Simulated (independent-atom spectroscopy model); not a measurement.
# Cr₃GeN: ion backscattering

Material: Cr₃GeN, density 6.951 g/cm³ (from a cell in the Crystallography Open Database). Simulated ion backscattering from a thin film (Rutherford cross sections with L'Ecuyer screening, mean atomic weights, no energy loss or resonances); ideal resolution, and atoms about as light as the ion give no peak.

Conditions: 2.3 MeV ⁴He ions, scattering angle 165°.

```tsv
energy (keV)	assignment	relative intensity	kinematic factor	cross section (b/sr)
724	N	2.4	0.3147	0.0421
1698	Cr	100.0	0.7384	0.576
1852	Ge	59.5	0.8050	1.03
```

Question: How do the shares of the listed intensity compare with the atomic fractions?

Answer: Cr: 61.7 % of the intensity, 60.0 % of the atoms; Ge: 36.7 % of the intensity, 20.0 % of the atoms; N: 1.5 % of the intensity, 20.0 % of the atoms. The Rutherford cross section grows roughly as Z².
